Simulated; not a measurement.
## SiO2: Pb on the Si sites

Theory: DFT LDA, scalar-relativistic, plane waves, PAW. Settings: 420 eV cutoff, 8×8×6 k-mesh, Gaussian smearing of 0.01 eV, no spin polarisation.

Starting point, cell and atoms relaxed:

```yaml
crystal:
  lattice:
    - [4.92889, 0.00000, 0.00000]
    - [0.00000, 4.92889, 0.00000]
    - [0.00000, 0.00000, 7.28881]
  atoms:
    - { symbol: Si, position: [0.50000, 0.50000, 0.50000] }
    - { symbol: Si, position: [0.00000, 0.00000, 0.00000] }
    - { symbol: Si, position: [0.00000, 0.50000, 0.25000] }
    - { symbol: Si, position: [0.50000, 0.00000, 0.75000] }
    - { symbol: O, position: [0.09855, 0.25000, 0.12500] }
    - { symbol: O, position: [0.59855, 0.75000, 0.62500] }
    - { symbol: O, position: [0.25000, 0.59855, 0.37500] }
    - { symbol: O, position: [0.75000, 0.09855, 0.87500] }
    - { symbol: O, position: [0.75000, 0.40145, 0.37500] }
    - { symbol: O, position: [0.25000, 0.90145, 0.87500] }
    - { symbol: O, position: [0.90145, 0.75000, 0.12500] }
    - { symbol: O, position: [0.40145, 0.25000, 0.62500] }
```

Pb takes some of the 4 Si sites (atoms counted from 1 in the order above); cell and atoms are relaxed within the symmetry of each ordered start. The mixing energy is per mixed site over the two end members in this structure and cell, which needn't be the stable phases, so a gain doesn't show that the mixture is stable. These are small ordered cells, not random alloys. Gaps are Kohn–Sham gaps over the whole zone.

Spin-orbit coupling is left out, which matters for the bands and energies of heavy elements.

End members: SiO2 at 14.76 Å³/atom and PbO2 at 18.83 Å³/atom.

Q: Do Si and Pb mix with a gain or a cost in energy here?

A: With a cost in all cells computed: 139.9 meV/site at x = 0.250 (sites 4), 109.2 meV/site at x = 0.500 (sites 3 4).

Q: How well does Vegard's rule hold for the volume?

A: The excess over the straight line is -1.04 % at x = 0.250, -0.10 % at x = 0.500.

Q: The end members' gaps are 5.76 and 0.34 eV. How does the gap bow?

A: 2.48 eV at x = 0.250 (-1.93 eV from the line), 1.87 eV at x = 0.500 (-1.18 eV from the line).

Cost: 4 runs of about 57 core-minutes in all, on Intel Xeon Processor @ 2.50GHz (Skylake/Cascade Lake) (shared hosts).